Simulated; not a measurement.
A starting guess for MgTi$_{3}$N$_{3}$O:

```yaml
crystal:
  lattice:
    - [2.99424, 0.00000, 0.00000]
    - [0.00000, 2.99424, 0.00000]
    - [0.00000, 0.00000, 8.46900]
  atoms:
    - { symbol: Ti, position: [0.00000, 0.00000, 0.00000], spin: 1.0 }
    - { symbol: N, position: [0.50000, 0.50000, 0.00000] }
    - { symbol: Ti, position: [0.50000, 0.50000, 0.25084], spin: 1.0 }
    - { symbol: N, position: [0.00000, 0.00000, 0.25084] }
    - { symbol: Ti, position: [0.00000, 0.00000, 0.50168], spin: 1.0 }
    - { symbol: N, position: [0.50000, 0.50000, 0.50168] }
    - { symbol: Mg, position: [0.50000, 0.50000, 0.75252] }
    - { symbol: O, position: [0.00000, 0.00000, 0.75252] }
```

**Question.** What pressure and largest force component does plane-wave PAW PBE find here?

**Answer.** 3.2 GPa and 2.06 eV/Å.

**Question.** Cell and atoms are relaxed under the start's symmetry. What changes?

**Answer.** The volume grows by 2.0 % and the energy changes by -37 meV/atom; space group P4/mmm (from P4mm). Structure at the end of this first relaxation, on a coarse k-mesh:
```yaml
crystal:
  lattice:
    - [2.98892, 0.00000, 0.00000]
    - [0.00000, 2.98892, 0.00000]
    - [0.00000, 0.00000, 8.66750]
  atoms:
    - { symbol: Ti, position: [0.00000, 0.00000, 0.01651] }
    - { symbol: N, position: [0.50000, 0.50000, 0.00110] }
    - { symbol: Ti, position: [0.50000, 0.50000, 0.25126] }
    - { symbol: N, position: [0.00000, 0.00000, 0.25126] }
    - { symbol: Ti, position: [0.00000, 0.00000, 0.48601] }
    - { symbol: N, position: [0.50000, 0.50000, 0.50142] }
    - { symbol: Mg, position: [0.50000, 0.50000, 0.75126] }
    - { symbol: O, position: [0.00000, 0.00000, 0.75127] }
```

The start of the workflow was typed in or built on a structure type; neither database checked (COD, Materials Project) lists it. Its standing as an ambient phase is unchecked. The PBE relaxation kept the symmetry of its start; its stability against distortions is not shown here. The workflow began spin-polarised and lost its moments.

Potentials: the earlier of the program's two PAW sets.
